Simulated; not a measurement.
TiAl₂ in space group I4_1/amd (No. 141; Ti on 8e, Al on 8e, Al on 8e) at seven volumes, plane-wave PAW PBEsol, shape and atoms relaxed at each. One row is withheld.

| V (Å³/atom) | P (GPa) |
|---|---|
| 14.156 | 13.06 |
| 14.623 | 8.04 |
| 15.089 | 3.72 |
| 15.556 | 0.00 |
| 16.023 | ? |
| 16.489 | -5.94 |
| 16.956 | -8.30 |

Q: Fit the shown pressures and predict the withheld one.

A: Third-order Birch–Murnaghan: P = (3/2)B₀(x^(7/2) − x^(5/2))[1 + (3/4)(B′ − 4)(x − 1)] with x = (V₀/V)^(2/3). Least squares on the six rows gives V₀ = 15.557 Å³/atom, B₀ = 114.6 GPa, B′ = 4.01. At V = 16.023, x = 0.9805 and P = -3.19 GPa. The run itself gave -3.20 GPa.

The first step of the workflow began from a Materials Project structure, measured or hypothetical; the Crystallography Open Database copy checked does not list it. COD files the formula under space group No. 65. With Ti and Al taken as one species the cell has, up to small distortions, the higher symmetry Fm-3m: it is an ordered superstructure of fcc (HfGa₂ type). Its standing as an ambient phase is unchecked. The cell was relaxed with PBEsol under the symmetry of its start; whether a distortion lowers the energy is not shown. The run is not spin-polarised.

Potentials: the later of the program's two PAW sets.
